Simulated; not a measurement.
TiP4Si2:
```yaml
crystal:
  lattice:
    - [3.53764, 0.00000, 0.00000]
    - [-1.76882, 3.06369, 0.00000]
    - [0.00000, 0.00000, 45.00000]
  atoms:
    - { symbol: P, position: [0.33333, 0.66667, 0.39674] }
    - { symbol: Si, position: [0.66667, 0.33333, 0.41886] }
    - { symbol: P, position: [0.66667, 0.33333, 0.46833] }
    - { symbol: Ti, position: [0.00000, 0.00000, 0.50000] }
    - { symbol: P, position: [0.33333, 0.66667, 0.53167] }
    - { symbol: Si, position: [0.33333, 0.66667, 0.58114] }
    - { symbol: P, position: [0.66667, 0.33333, 0.60326] }
```
Free-standing layer in the xy plane with vacuum along z and no interaction between images.

Relaxed with PBE. Special points in fractions of this cell's reciprocal vectors: Γ (0.000, 0.000, 0.000); M (0.500, 0.000, 0.000); K (0.333, 0.333, 0.000).

### Question
List the band energies nearest the Fermi level at these points for PBE (plane waves, PAW).

### Answer
In eV from the Fermi level; about four levels below and three above (degenerate sets whole), none deeper than 8.9 eV; points with the same levels are listed once.

| k | below | above |
|---|---|---|
| Γ | -1.44 -1.44 -1.34 -1.34 -1.33 | 0.46 0.73 0.73 |
| M | -1.71 -1.29 -0.44 -0.28 | 1.18 1.28 1.69 |
| K | -3.34 -2.07 -1.71 -1.71 | 1.33 1.33 1.35 |

Space group P-3m1 (MA2Z4 (octahedral core, outer Z over the far inner Z)-type). The layer was typed in or built on a layer type; whether it exists free-standing was not checked. The cell was relaxed with PBE under the symmetry of its start; its stability against distortions is not shown here. No spin polarisation was allowed.

Potentials: the later of the program's two PAW sets.
